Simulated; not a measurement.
A run. Input:

Input:
```yaml
crystal:
  lattice:
    - [6.7122199063, 0.0, 0.0]
    - [-3.3561099531, 5.8129529546, 0.0]
    - [0.0, 0.0, 3.7352399948]
  atoms:
    - { symbol: Hf, position: [0.0, 0.4155201582, 0.5] }
    - { symbol: Hf, position: [0.4155201582, 0.0, 0.5] }
    - { symbol: Hf, position: [0.5844798418, 0.5844798418, 0.5] }
    - { symbol: Ge, position: [0.3333333333, 0.6666666667, 0.0] }
    - { symbol: Ge, position: [0.6666666667, 0.3333333333, 0.0] }
    - { symbol: Ge, position: [0.0, 0.0, 0.5] }
    - { symbol: Ru, position: [0.0, 0.7542140908, 0.0] }
    - { symbol: Ru, position: [0.7542140908, 0.0, 0.0] }
    - { symbol: Ru, position: [0.2457859092, 0.2457859092, 0.0] }
kpoints:
  mp_grid: { grid: [7, 7, 11] }
  band_path:
    path:
      - [[0.0, 0.0, 0.0], [0.5, 0.0, 0.0], [0.3333333333, 0.3333333333, 0.0], [0.0, 0.0, 0.0], [0.0, 0.0, 0.5], [0.5, 0.0, 0.5], [0.3333333333, 0.3333333333, 0.5], [0.0, 0.0, 0.5]]  # Γ-M-K-Γ-A-L-H-A
      - [[0.5, 0.0, 0.5], [0.5, 0.0, 0.0]]  # L-M
      - [[0.3333333333, 0.3333333333, 0.5], [0.3333333333, 0.3333333333, 0.0]]  # H-K
    npoints: 12
hamiltonian:
  xc: r2scan
  pseudopotentials: { paw: { folder: ./paw }, kind: paw }
scf:
  n_extra_bands: 18
  convergence: { dr2_threshold: 0.0000000001 }
  occupations: { method: gaussian, width: 0.05 }
checkpoint: { write: metal.run }
output:
  forces: true
  stress: true
  eigenvalues: true
  cutoff_correction: 700 eV
  dos:
    e_range: [-15.0, 12.0]
    de: 0.05
    nscf_kmesh: { grid: [11, 11, 17] }
    projected: { site_lists: { cell: [Ge, Hf, Ru] } }
```

Output (shortened):

```
Pseudopotential: Hf, paw, valence charge 26
Pseudopotential: Ge, paw, valence charge 14
Pseudopotential: Ru, paw, valence charge 16
Functional definition: r2SCAN
Crystal: 9 atoms, lattice volume = 145.741 Å³
Basis set: ecut = 500 eV, 3661 PW (Γ), exchange–correlation on 200×200×120 points (64 copies of the dense FFT grid, shifted against one another)
Bands: 102, of which v1, the nominal top of the filled ones, is band 84 counted from 1 (83 counted from 0)
Symmetry: 12 space group operations
Space group: P-62m (ITA 189), of the structure as read, at distance tolerance 5.3e-5 Å
k-points: 48 of 539 (time reversal used)
SCF iter   1: F=—  HF=-77813.373297 eV  |F-HF|=—  |Δ(HF+E_count)|=         —  Δρ=2.59e-1  dr2=2.41e2  dr2_τ=7.93e0  ethr=3.10e-3  ⟨swp⟩=5.5  Hψ=15499  notcnv=0  defer=45
preconditioner: auto → Kerker (q_TF=auto, 2.794 Å⁻¹)
SCF iter   2: F=—  HF=-77789.903000 eV  |F-HF|=—  |Δ(HF+E_count)|=    2.35e1  Δρ=8.10e-2  dr2=1.39e1  dr2_τ=1.17e1  ethr=3.10e-3  ⟨swp⟩=4.0  Hψ=11365  notcnv=0  defer=501
SCF iter   3: F=—  HF=-77789.440017 eV  |F-HF|=—  |Δ(HF+E_count)|=   4.63e-1  Δρ=2.95e-2  dr2=1.81e0  dr2_τ=2.86e-2  ethr=3.10e-3  ⟨swp⟩=2.3  Hψ=9817  notcnv=0  defer=496
SCF iter   4: F=—  HF=-77789.541919 eV  |F-HF|=—  |Δ(HF+E_count)|=   1.02e-1  Δρ=1.31e-2  dr2=5.57e-1  dr2_τ=1.85e-2  ethr=1.08e-3  ⟨swp⟩=2.0  Hψ=8874  notcnv=0  defer=496
SCF iter   5: F=—  HF=-77789.515565 eV  |F-HF|=—  |Δ(HF+E_count)|=   2.64e-2  Δρ=4.36e-3  dr2=7.50e-2  dr2_τ=4.00e-3  ethr=3.31e-4  ⟨swp⟩=2.2  Hψ=7374  notcnv=0  defer=503
SCF iter   6: F=—  HF=-77789.502626 eV  |F-HF|=—  |Δ(HF+E_count)|=   1.29e-2  Δρ=1.90e-3  dr2=8.88e-3  dr2_τ=1.01e-3  ethr=4.46e-5  ⟨swp⟩=2.0  Hψ=7440  notcnv=0  defer=501
SCF iter   7: F=—  HF=-77789.501980 eV  |F-HF|=—  |Δ(HF+E_count)|=   6.45e-4  Δρ=7.13e-4  dr2=1.36e-3  dr2_τ=9.39e-5  ethr=5.29e-6  ⟨swp⟩=2.0  Hψ=8363  notcnv=0  defer=501
SCF iter   8: F=—  HF=-77789.502234 eV  |F-HF|=—  |Δ(HF+E_count)|=   2.53e-4  Δρ=3.97e-4  dr2=4.24e-4  dr2_τ=5.63e-5  ethr=8.09e-7  ⟨swp⟩=2.0  Hψ=8266  notcnv=0  defer=501
SCF iter  17: F=-77789.501903 eV  HF=-77789.501903 eV  |F-HF|=0.00e0  |Δ(HF+E_count)|=  5.82e-11  Δρ=1.78e-7  dr2=5.62e-11  dr2_τ=5.31e-12  ethr=1.00e-12  ⟨swp⟩=10.9  Hψ=23271  notcnv=0
SCF 1 converged in 17 iterations: F = -77789.501903 eV  dr2 = 5.62e-11
NSCF: frozen V_eff on 111 k-points
NSCF: frozen V_eff on 144 k-points
SCF converged after 17 iterations
Free energy (F): -77789.501903 eV
Harris-Foulkes:  -77789.501903 eV  (|F-HF|=0.00e0)
Internal energy: -77789.494773 eV  (E = F + TS)
E sigma→0 (E₀):  -77789.498338 eV
Entropy (-TS):   -0.007129 eV (-0.792 meV/atom)
Estimated correction to a cutoff of 700 eV: -0.010536 eV
Fermi energy:    19.389701 eV
--- Per-component energies (eV) ---
  E_band       = -417.873422
  E_kinetic    = 2889.842541
  E_local      = -27583.688025  (includes V_loc(G=0)·N_el)
  E_nonlocal   = 2071.409819
  E_hartree    = 12931.939589
  E_xc         = -1448.401463
  E_vxc        = -1773.220897  (∫ρ·V_xc dr)
  E_paw        = -39806.448912  (= ΣΔE_a)
  E_vpaw       = -1991.952509  (= ΣTr[D̂ρ^β])
  E_aug_tail   = 0.002102  (compensation charges beyond the density's cutoff)
  E_vtau       = 105.853795  (kinetic-family band-sum trace: ∫τ·v_τ [+ j·A + Jᵃ·Aᵃ] dr)
  E_ewald      = -26840.924948
  E_core_change = -3.225476  (= ΣΔE_core)
  E_smearing   = -0.007129  (= −TS)
  E_closure    = 0.000000  (closes the sum)
  Σ components = -77789.501903   (vs F -77789.501903, Δ=0.00e0)
  [band-id]    e_kinetic+e_local+e_nonlocal+2·e_hartree+e_vxc+e_vpaw+e_augmentation_tail+e_vtau = -417.873995   (vs E_band -417.873422, Δ=-5.73e-4)
--- Forces (eV/Å), atoms counted from 1 ---
  atom   1  Hf    -0.00005486     0.00009502     0.00000000
  atom   2  Hf     0.00010972     0.00000000     0.00000000
  atom   3  Hf    -0.00005486    -0.00009502     0.00000000
  atom   4  Ge     0.00000000     0.00000000     0.00000000
  atom   5  Ge     0.00000000     0.00000000     0.00000000
  atom   6  Ge     0.00000000     0.00000000     0.00000000
  atom   7  Ru     0.00065540    -0.00113519     0.00000000
  atom   8  Ru    -0.00131080     0.00000000     0.00000000
  atom   9  Ru     0.00065540     0.00113519     0.00000000
  max |Σ_I F_I| component: 1.49e-16 eV/Å
--- Stress (GPa, compression-positive) ---
       -0.003340       0.000000       0.000000
        0.000000      -0.003340       0.000000
        0.000000       0.000000       0.005312
  P = ⅓ Tr σ = -0.0005 GPa (-0.005 kbar)
--- Band table (eV; the first three rows and the last of 48) ---
  k-point 0: bands = ["-55.3225", "-55.2991", "-55.2991", "-44.8207", "-44.8121", "-44.8121", "-24.8093", "-24.6471", "-24.6471", "-24.5308", "-24.5308", "-24.4941", "-24.4924", "-24.4625", "-24.4625", "-12.9398", "-12.8343", "-12.8343", "-12.7938", …
  k-point 1: bands = ["-55.3224", "-55.2991", "-55.2991", "-44.8205", "-44.8119", "-44.8119", "-24.8089", "-24.6472", "-24.6472", "-24.5306", "-24.5306", "-24.4941", "-24.4939", "-24.4640", "-24.4640", "-12.9384", "-12.8335", "-12.8335", "-12.8025", …
  k-point 2: bands = ["-55.3223", "-55.2989", "-55.2989", "-44.8201", "-44.8115", "-44.8115", "-24.8080", "-24.6475", "-24.6475", "-24.5301", "-24.5301", "-24.4985", "-24.4935", "-24.4682", "-24.4682", "-12.9344", "-12.8313", "-12.8313", "-12.8258", …
  k-point 47: bands = ["-55.3216", "-55.2985", "-55.2984", "-44.8150", "-44.8134", "-44.8099", "-24.8040", "-24.6475", "-24.6468", "-24.5310", "-24.5303", "-24.5153", "-24.4907", "-24.4808", "-24.4804", "-12.8800", "-12.8727", "-12.8675", "-12.8605", …
```

Cost: about 10 core-minutes (a rough figure) on shared cores.

The workflow started from a Materials Project entry (that database holds measured and hypothetical structures alike); the Crystallography Open Database copy checked does not list it. Its standing as an ambient phase is unchecked. Symmetry was held in the r²SCAN relaxation; its stability against distortions is not shown here. The run is not spin-polarised. Spin–orbit coupling is left out wherever it is not named.

Potentials: the earlier of the program's two PAW sets. The files were generated under PBE; for other functionals the program regenerates the frozen cores, and for LDA and PBEsol the local potential too.

The program is a plane-wave DFT code.
